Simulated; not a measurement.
## MgCrF6, relaxation

Run with:

```bash
dft run input.yaml --threads 2 --pin off --max-ram 4096MiB --backend cpu --events-out ev --progress --plain --runs-dir out
```

input.yaml:

```yaml
crystal:
  lattice:
    - [5.17798, -0.003351, 0.002335]
    - [-2.591892, 4.486425, -0.001389]
    - [0.003943, -2.990051, 4.451298]
  atoms:
    - { symbol: Cr, position: [0.988967, 0.967288, 0.987627] }
    - { symbol: F, position: [0.258839, 0.934782, 0.796477] }
    - { symbol: F, position: [0.902384, 0.220974, 0.810891] }
    - { symbol: F, position: [0.72459, 0.583406, 0.807698] }
    - { symbol: F, position: [0.705593, 0.097693, 0.24392] }
    - { symbol: F, position: [0.137046, 0.878523, 0.195026] }
    - { symbol: F, position: [0.33106, 0.477461, 0.254853] }
    - { symbol: Mg, position: [0.436817, 0.016871, 0.505325] }
kpoints:
  mp_grid: { grid: [4, 5, 4], shift: [0.5, 0.5, 0.5] }
magnetization:
  spin_polarized: true
scf:
  occupations: { method: cold, width: 0.0155 }
  lower_state_search: "off"
hamiltonian:
  pseudopotentials: { kind: paw }
  xc: pbe
  hubbard: { projectors: atomic, sites: [{ species: Cr, l: d, u_eff: 4.3 }] }
basis:
  ecutwfc: 420
  fft_grid_basis: typed
relax:
  max_steps: 60
  cell: { p_target: 0.0 }
output:
  forces: true
  stress: true
  eigenvalues: true
  populations: true
  elf: true
  write_potential: true
  volumetric_format: npy
  dos:
    e_range: [-12, 8]
    de: 0.05
    projected: { site_lists: { Cr: [Cr], F: [F], Mg: [Mg] } }
  write_density: true
  bader: false
checkpoint:
  read: saved_state
```

Origin of the cell: a strained cell with displaced atoms, so it need not be a known compound.

The saved state is a converged single point of the same cell. Its moments changed on the way.

Steps («new basis» is an SCF on plane waves selected anew at the same cell):

| step | ΔF (meV/atom) | max force component (eV/Å) | P (GPa) | volume (Å³) | SCF iterations | step was |
| --- | --- | --- | --- | --- | --- | --- |
| 1 | 0.0 | 15.734 | 14.24 | 103.36 | 9 | accepted |
| 2 | -323.4 | 7.479 | 5.08 | 104.34 | 13 | accepted |
| 3 | -480.2 | 2.198 | 3.83 | 104.53 | 31 | accepted |
| 4 | -499.0 | 0.147 | -1.38 | 109.75 | 25 | accepted |
| 5 | -500.5 | 0.198 | -1.56 | 108.56 | 12 | accepted |
| 6 | -506.0 | 0.073 | -0.22 | 105.68 | 14 | accepted |
| 7 | -506.6 | 0.009 | 0.02 | 105.20 | 11 | accepted |
| 8 | -506.6 | 0.008 | 0.00 | 105.17 | 11 | accepted |
| 9 | -506.7 | 0.001 | -0.01 | 105.13 | 9 | accepted |
| 10 | -509.0 | 0.001 | 0.32 | 105.13 | 13 | new basis |
| 11 | -509.2 | 0.005 | 0.09 | 105.53 | 8 | accepted |
| 12 | -509.1 | 0.006 | 0.05 | 105.75 | 7 | accepted |
| 13 | -509.1 | 0.001 | 0.00 | 105.82 | 9 | accepted |
| 14 | -509.5 | 0.001 | 0.02 | 105.82 | 12 | new basis |
| 15 | -509.5 | 0.001 | 0.00 | 105.81 | 8 | accepted |
| 16 | -509.5 | 0.000 | 0.00 | 105.81 | 10 | new basis |

Step 1, with forces in eV/Å:

```xyz
8
Lattice="5.178 -0.003 0.002 -2.592 4.486 -0.001 0.004 -2.990 4.451" Properties=species:S:1:pos:R:3:forces:R:3 pbc="T T T" step=1
Cr    2.618    1.383    4.397   -1.407   15.734    9.123
F    -1.079    1.811    3.545    1.334    0.633   -1.668
F     4.103   -1.436    3.611    0.520   -2.078   -0.552
F     2.243    0.200    3.596   -4.987  -11.518   -9.157
F     3.401   -0.293    1.087    1.296   -0.149   -0.328
F    -1.567    3.358    0.867    0.885   -1.688    2.439
F     0.478    1.379    1.135   -0.277   -0.226    0.356
Mg    2.220   -1.437    2.250    2.636   -0.707   -0.214
```

Step 2, with forces in eV/Å:

```xyz
8
Lattice="5.133 0.038 0.049 -2.533 4.493 -0.025 0.020 -3.008 4.506" Properties=species:S:1:pos:R:3:forces:R:3 pbc="T T T" step=2
Cr    2.602    1.488    4.529   -1.717    7.479    4.013
F    -1.045    1.857    3.540    0.650    0.256   -0.879
F     4.110   -1.563    3.569    0.511   -1.464    0.313
F     2.168    0.238    3.625   -2.202   -4.707   -4.153
F     3.459   -0.253    1.173    0.972    0.041   -0.432
F    -1.544    3.386    0.928    0.353   -1.091    1.240
F     0.496    1.376    1.215   -0.464   -0.105   -0.190
Mg    2.287   -1.434    2.276    1.898   -0.410    0.088
```

Step 3, with forces in eV/Å:

```xyz
8
Lattice="5.232 -0.036 -0.069 -2.647 4.566 0.090 -0.039 -2.977 4.358" Properties=species:S:1:pos:R:3:forces:R:3 pbc="T T T" step=3
Cr    2.468    1.583    4.412   -0.396    2.198    1.190
F    -1.243    2.104    3.557    0.138    0.081   -0.240
F     4.093   -1.782    3.333    0.025   -0.152   -0.021
F     2.203    0.265    3.323   -0.496   -1.424   -1.375
F     3.632   -0.425    0.973    0.203    0.120   -0.175
F    -1.679    3.510    1.121    0.120   -0.528    0.570
F     0.285    1.428    1.234   -0.132   -0.161   -0.092
Mg    2.471   -1.472    2.168    0.538   -0.133    0.143
```

Step 4, with forces in eV/Å:

```xyz
8
Lattice="5.393 -0.016 -0.059 -2.710 4.658 0.058 -0.041 -3.072 4.359" Properties=species:S:1:pos:R:3:forces:R:3 pbc="T T T" step=4
Cr    2.569    1.633    4.415    0.028    0.001   -0.013
F    -1.299    2.258    3.601   -0.147   -0.045    0.080
F     4.204   -1.928    3.308    0.115    0.021    0.101
F     2.404    0.276    3.163    0.039    0.065    0.129
F     3.797   -0.554    0.873    0.146    0.017   -0.081
F    -1.714    3.620    1.171   -0.108    0.000   -0.124
F     0.116    1.427    1.299   -0.084   -0.077   -0.090
Mg    2.602   -1.484    2.207    0.012    0.016   -0.003
```

Step 5, with forces in eV/Å:

```xyz
8
Lattice="5.365 -0.039 -0.064 -2.716 4.634 0.063 -0.032 -3.045 4.365" Properties=species:S:1:pos:R:3:forces:R:3 pbc="T T T" step=5
Cr    2.544    1.613    4.421    0.070   -0.021   -0.012
F    -1.270    2.310    3.717    0.076    0.055   -0.082
F     4.258   -1.833    3.341   -0.189    0.016   -0.100
F     2.427    0.346    3.078    0.018   -0.157   -0.063
F     3.745   -0.622    0.763   -0.121   -0.111    0.091
F    -1.788    3.509    1.146    0.174   -0.001    0.048
F     0.064    1.329    1.395   -0.045    0.198    0.116
Mg    2.591   -1.483    2.206    0.017    0.021    0.003
```

Step 6, with forces in eV/Å:

```xyz
8
Lattice="5.325 -0.063 -0.057 -2.717 4.606 0.051 -0.012 -3.027 4.324" Properties=species:S:1:pos:R:3:forces:R:3 pbc="T T T" step=6
Cr    2.526    1.579    4.374   -0.001   -0.002    0.006
F    -1.263    2.411    3.739   -0.071    0.009    0.059
F     4.207   -1.867    3.311    0.050   -0.044    0.018
F     2.533    0.355    2.979   -0.032    0.073    0.057
F     3.718   -0.766    0.691    0.073   -0.016   -0.058
F    -1.752    3.510    1.121   -0.051    0.046   -0.025
F    -0.077    1.287    1.452    0.034   -0.070   -0.059
Mg    2.587   -1.482    2.189   -0.002    0.004    0.002
```

Step 10, with forces in eV/Å:

```xyz
8
Lattice="5.337 -0.070 -0.051 -2.729 4.590 0.052 -0.004 -3.011 4.308" Properties=species:S:1:pos:R:3:forces:R:3 pbc="T T T" step=10
Cr    2.534    1.573    4.365    0.000    0.000    0.000
F    -1.279    2.458    3.754    0.001    0.001   -0.001
F     4.215   -1.865    3.311    0.000    0.000   -0.001
F     2.569    0.379    2.947   -0.001    0.001    0.000
F     3.743   -0.822    0.667   -0.001   -0.001    0.001
F    -1.751    3.501    1.110    0.000    0.000    0.001
F    -0.105    1.257    1.474    0.001   -0.001    0.000
Mg    2.597   -1.477    2.184    0.000    0.000    0.000
```

Step 16, with forces in eV/Å:

```xyz
8
Lattice="5.387 -0.090 -0.062 -2.771 4.620 0.062 -0.001 -3.020 4.274" Properties=species:S:1:pos:R:3:forces:R:3 pbc="T T T" step=16
Cr    2.543    1.575    4.330    0.000    0.000    0.000
F    -1.320    2.486    3.729    0.000    0.000    0.000
F     4.250   -1.902    3.271    0.000    0.000    0.000
F     2.592    0.373    2.920    0.000    0.000    0.000
F     3.792   -0.847    0.657    0.000    0.000    0.000
F    -1.778    3.541    1.115    0.000    0.000    0.000
F    -0.120    1.266    1.466    0.000    0.000    0.000
Mg    2.621   -1.491    2.162    0.000    0.000    0.000
```

```
Free energy lowered by                                  : 509.5 meV/atom
Volume change                                           : 2.37 %
Final pressure                                          : 0.00 GPa
Relaxation steps listed                                 : 16
Site moments at the end (small spheres, which read low) : Cr1 +1.7 μB
Total moment                                            : 2.00 μB
```

Caveats: the given cell is far from equilibrium, with atoms too close or a volume far off; the magnetic state was chosen at the start cell and may not be the lowest after relaxing.

It ran for 2.7 min on 2 threads of AMD EPYC 9R45 (Zen 5), on a shared host, peak memory 0.68 GiB, from a saved density.
